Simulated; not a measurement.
According to PBEsol in a plane-wave PAW code, SiO2 in the trigonal phase (P3_121; Si on 3a, O on 6c) relaxes to a = 4.949 Å, c = 5.442 Å. Si has 4 nearest neighbours from 1.62 Å (tetrahedral); O has 2 nearest neighbours from 1.62 Å (bent). Against the elements it lies at -2.81 eV/atom, with no fitted shifts.

The Kohn–Sham gap is 5.72 eV (indirect). The valence maximum lies at K and the conduction minimum at Γ. HSE06 on the same cell gives 7.67 eV. Electrons at the band edge weigh 0.50 mₑ (isotropic).

The bulk modulus is 31.6 GPa. The relaxed-ion elastic constants in GPa are C11 = 75.7, C12 = 4.7, C13 = 8.4, C14 = -17.6, C33 = 93.0, C44 = 53.3. The elastic constants imply a Debye temperature near 542 K. Perturbation theory gives ε∞ = 2.49 (xx = yy), 2.52 (zz). Born charges are Si +3.38, O -1.69 e.

The PBEsol relaxation kept the symmetry of its start. The references are the lowest solids computed at this level, not always the standard phases (solids in place of the gases).

Potentials: the earlier of the program's two PAW sets. The files were generated under PBE; for other functionals the program regenerates the frozen cores, and for LDA and PBEsol the local potential too.
